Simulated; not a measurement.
TiPbO3:
```xyz
5
Lattice="3.9351 0.0000 0.0000 0.0000 3.9351 0.0000 0.0000 0.0000 3.9351" Properties=species:S:1:pos:R:3 pbc="T T T"
Pb     0.0000     0.0000     0.0000
Ti     1.9675     1.9675     1.9675
O      0.0000     1.9675     1.9675
O      1.9675     1.9675     0.0000
O      1.9675     0.0000     1.9675
```

Tensor components refer to the Cartesian frame of this cell.

Give the high-frequency dielectric tensor and the Born effective charge tensors of the independent atoms from DFPT, r²SCAN (plane waves, PAW).


ε∞:
```
7.59  0.00  0.00
0.00  7.59  0.00
0.00  0.00  7.59
```
Z* of atom 1 (Pb), rows: field, columns: displacement, in e:
```
3.87  0.00  0.00
0.00  3.87  0.00
0.00  0.00  3.87
```
Z* of atom 2 (Ti), rows: field, columns: displacement, in e:
```
7.09  0.00  0.00
0.00  7.09  0.00
0.00  0.00  7.09
```
Z* of atom 3 (O), rows: field, columns: displacement, in e:
```
-5.81   0.00   0.00
 0.00  -2.58   0.00
 0.00   0.00  -2.58
```

Static charges for comparison (Bader): Pb1 +1.45, Ti2 +2.35, O3 -1.27 e. Born charges measure polarisation by displacement and can exceed these by far.

Space group Pm-3m (cubic perovskite). This is a known high-temperature phase of the composition, computed here at zero pressure and temperature. The r²SCAN relaxation kept the symmetry of its start. At this level the phase is dynamically unstable (imaginary phonons). The run is not spin-polarised. Spin–orbit coupling is left out wherever it is not named.

Potentials: the later of the program's two PAW sets.
